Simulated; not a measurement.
A: BN (zinc blende), a = b = c = 3.6097 Å, α = β = γ = 90.00°
B: YN (rock salt), a = b = c = 4.896 Å, α = β = γ = 90.00°
C: Cu3N (ReO3 type, space group Pm-3m), a = b = c = 3.787 Å, α = β = γ = 90.00°

Scan: energy against volume (even scaling of the relaxed cell, symmetry kept). All come from one method, each on a k mesh of its own. All were relaxed with their symmetry unable to fall. Cu3N is run without spin polarisation. YN is run without spin polarisation.

### Question
Order them by bulk modulus (fitted) (lowest first) at the level r2SCAN (plane waves to 500 eV, PAW, scalar-relativistic).

### Answer
C (129 GPa), B (169 GPa), A (391 GPa)

(A scan under strain: stresses follow from slopes of the energy per volume, elastic moduli from its curvatures.)
